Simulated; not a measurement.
**Two-dimensional Ti2CO2, first-principles data**

Ti2CO2:
```yaml
crystal:
  lattice:
    - [3.02944, 0.00000, 0.00000]
    - [-1.51472, 2.62357, 0.00000]
    - [0.00000, 0.00000, 35.00000]
  atoms:
    - { symbol: O, position: [0.33333, 0.66667, 0.43677] }
    - { symbol: Ti, position: [0.66667, 0.33333, 0.46267] }
    - { symbol: C, position: [0.00000, 0.00000, 0.50000] }
    - { symbol: Ti, position: [0.33333, 0.66667, 0.53733] }
    - { symbol: O, position: [0.66667, 0.33333, 0.56323] }
```
Free-standing layer in the xy plane with vacuum along z and no interaction between images.

Method: DFT-PBE with PAW potentials. Lattice and atoms are relaxed at this level; other levels are named.

Structure:

```yaml
In-plane lattice: a = 3.029 Å
distance_between_the_outermost_nuclei: 4.43 Å
```

Electronic structure:

```yaml
band_gap: 0.34 eV (indirect)
valence_band_maximum: at Γ
conduction_band_minimum: at M
Ionisation potential (Kohn–Sham): 5.80 eV
Electron affinity (Kohn–Sham): 5.46 eV
Electron effective mass, in the valley at M = (0, 1/2, 0), where y points along Γ–M: 0.41 along x, 4.5 along y (mₑ)
Hole effective mass, in the valley at Γ: "band 1: 0.17 mₑ; band 2: 0.12 mₑ"
```

Space group P-3m1 (M2XT2 MXene (fcc sites)-type). The layer was typed in or built on a layer type; whether it exists free-standing was not checked. The PBE relaxation kept the symmetry of its start; its stability against distortions is not shown here. No spin polarisation was allowed.

Potentials: the later of the program's two PAW sets.
